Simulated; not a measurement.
In plane-wave PAW r²SCAN+D4, Ti$_{3}$C$_{2}$O$_{2}$ in the trigonal phase (P-3m1; O on 2c, Ti on 2d, C on 2d, Ti on 1a) relaxes to a = 3.022 Å, c = 9.980 Å. O has 3 nearest neighbours from 1.96 Å (trigonal pyramidal); C has 6 nearest neighbours from 2.15 Å (octahedral). Its formation energy from the elements is -1.89 eV/atom, with no fitted shifts.

Electronic character: metallic (no gap). The magnetic state found is non-magnetic (starting moments vanished).

Bader charges are O -1.18, Ti +1.82 to +2.06, C -1.79 e.

The start of the workflow was typed in or built on a structure type; neither database checked (COD, Materials Project) lists it. Whether it is the stable phase at ambient conditions was not checked. Symmetry was held in the r²SCAN+D4 relaxation; whether a distortion lowers the energy is not shown. The workflow began spin-polarised and lost its moments. The compound may be a true metal, but semilocal functionals without U, or a wrong spin order, can also close a gap. The references are the lowest solids computed at this level, not always the standard phases (solids in place of the gases).

Potentials: the later of the program's two PAW sets.
